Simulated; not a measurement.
Data sheet: TaCo (DFT)

TaCo:
```yaml
crystal:
  lattice:
    - [3.07081, 0.00000, 0.00000]
    - [0.00000, 3.07081, 0.00000]
    - [0.00000, 0.00000, 3.07081]
  atoms:
    - { symbol: Ta, position: [0.00000, 0.00000, 0.00000] }
    - { symbol: Co, position: [0.50000, 0.50000, 0.50000] }
```
The run is spin-polarised; directions of the spins, atom by atom: 0 ↑.

Space group Pm-3m (No. 221), CsCl type; conventional cell a = 3.0708 Å, b = 3.0708 Å, c = 3.0708 Å, α = 90.00°, β = 90.00°, γ = 90.00°.

Method: r²SCAN (plane waves, PAW). The cell and atoms are relaxed at this level. Other levels are named where they apply.

Cell and energy:

```yaml
volume_per_atom: 14.48 Å³
density: 13.76 g/cm³
Formation energy from the elements (no fitted shifts): -20 kJ/mol of atoms
```

Electronic structure:

```yaml
electronic_character: metallic (no gap)
Density of states at the Fermi level: 0.26 states/eV per atom (mean over ±0.08 eV)
```

Magnetism:

```yaml
magnetic_order: ferromagnetic
net_moment: 0.92 μB per atom
```

Mechanics:

```yaml
Bulk modulus (Birch–Murnaghan fit): 219 GPa
Pressure derivative B′: 4.2
Elastic constants (relaxed ions, GPa): C11 = 335, C12 = 163, C44 = 107
mechanical_stability: stable (all eigenvalues of C positive)
hill_bulk_and_shear_moduli: 220 and 98.1 GPa
Young's modulus: 256 GPa
Poisson's ratio: 0.31
debye_temperature_from_the_elastic_constants: 365 K
```

Charges:

```yaml
bader_charges: Ta +0.86, Co -0.86 e
```

The first step of the workflow began from a Materials Project structure, measured or hypothetical; the Crystallography Open Database copy checked does not list it. Its standing as an ambient phase is unchecked. The cell was relaxed with r²SCAN under the symmetry of its start; whether a distortion lowers the energy is not shown. Magnetic state: ferromagnetic, chosen from 4 collinear starts compared on coarse meshes (ties went to the first, and starts can fall back to one state), not a proven ground state. Other orbital occupations within this spin state were not tried. For itinerant 3d metals, meta-GGAs of the SCAN family and hybrids are commonly reported to give too large moments. As this level gives no gap, shear constants depend on the k-mesh and smearing (Fermi–Dirac, 0.1 eV here). The references are the lowest solids computed at this level, not always the standard phases. Scalar-relativistic: spin–orbit coupling is off unless named, which matters more the heavier the elements.

Potentials: the later of the program's two PAW sets.
